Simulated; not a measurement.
Ti5Ga3:
```xyz
16
Lattice="-5.1085 5.1085 2.4822 5.1085 -5.1085 2.4822 5.1085 5.1085 -2.4822" Properties=species:S:1:pos:R:3 pbc="T T T"
Ti     2.2768     0.7991     2.4822
Ti     2.8317     4.3094     0.0000
Ti    -0.7991     2.2768     2.4822
Ti     5.9076     2.8317     0.0000
Ti    -2.8317     4.3094     2.4822
Ti     7.9402     0.7991     0.0000
Ti     4.3094     2.8317     2.4822
Ti     0.7991     2.2768     0.0000
Ti     5.1085     0.0000     1.2411
Ti     0.0000     5.1085     1.2411
Ga     1.6712     6.7797     0.0000
Ga     3.4373    -1.6712     2.4822
Ga     3.4373     1.6712     0.0000
Ga     1.6712     3.4373     2.4822
Ga     0.0000     0.0000     1.2411
Ga     0.0000     0.0000     3.7232
```
The run is spin-polarised; directions of the spins, atom by atom: ↑ ↑ ↑ ↑ ↑ ↑ ↑ ↑ 0 0 0 0 0 0 0 0.

Relaxed with r²SCAN. Special points in fractions of this cell's reciprocal vectors: Γ (0.000, 0.000, 0.000); X (0.000, 0.000, 0.500); M (-0.500, 0.500, 0.500); Z (0.309, 0.309, -0.309); Z0 (-0.309, 0.691, 0.309); P (0.250, 0.250, 0.250); N (0.000, 0.500, 0.000).

### Question
List the band energies nearest the Fermi level at these points for the unnamed program at the r²SCAN level (PAW).

### Answer
In eV from the Fermi level; about four levels below and three above (degenerate sets whole), none deeper than 8.9 eV; points with the same levels are listed once.

| k | below | above |
|---|---|---|
| Γ ↑ | -0.66 -0.65 -0.63 -0.15 | 0.16 0.50 0.50 |
| X ↑ | -0.63 -0.37 -0.06 -0.06 | 0.00 0.18 0.41 |
| M ↑ | -0.71 -0.69 -0.69 -0.63 | 0.08 0.13 0.33 |
| Z ↑ | -1.01 -1.01 -0.49 -0.49 -0.27 | 0.03 0.08 0.35 |
| P ↑ | -0.59 -0.59 -0.50 -0.50 | 0.63 0.63 0.72 0.72 |
| N ↑ | -0.48 -0.48 -0.46 -0.46 | 0.41 0.41 0.78 0.78 |
| Γ ↓ | -0.71 -0.36 -0.27 -0.06 | 0.01 0.01 0.40 |
| X ↓ | -0.82 -0.79 -0.71 -0.58 | 0.25 0.27 0.40 |
| M ↓ | -0.70 -0.35 -0.35 -0.32 | 0.03 0.38 0.46 |
| Z ↓ | -0.20 -0.12 -0.07 -0.07 | 0.06 0.59 0.69 |
| P ↓ | -1.01 -1.01 -1.01 -1.01 -0.33 -0.33 | 0.20 0.20 0.23 0.23 |
| N ↓ | -0.86 -0.86 -0.32 -0.32 | 0.15 0.15 0.22 0.22 |

Space group I4/mcm. The first step of the workflow began from a Materials Project structure, measured or hypothetical; the Crystallography Open Database copy checked does not list it. COD files the formula under space group No. 193. Its standing as an ambient phase is unchecked. Symmetry was held in the r²SCAN relaxation; its stability against distortions is not shown here. Magnetic state: ferromagnetic, chosen from 3 collinear starts compared on coarse meshes (ties went to the first, and starts can fall back to one state), not a proven ground state. Other orbital occupations within this spin state were not tried. Spin–orbit coupling is left out wherever it is not named.

Potentials: the later of the program's two PAW sets.
